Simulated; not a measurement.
In DFT-PBE with PAW potentials, ZrO2 in the monoclinic phase (P2_1/c; Zr on 4e, O on 4e, O on 4e) relaxes to a = 5.189 Å, b = 5.242 Å, c = 5.379 Å, β = 99.7°. Its formation energy from the elements is -3.40 eV/atom, with no fitted shifts.

It is gapped at this level: 3.66 eV (indirect).

The cell was relaxed with PBE under the symmetry of its start. The run is not spin-polarised. The references are the lowest solids computed at this level, not always the standard phases (solids in place of the gases). Scalar-relativistic: spin–orbit coupling is off unless named, which matters more the heavier the elements.

Potentials: the earlier of the program's two PAW sets.
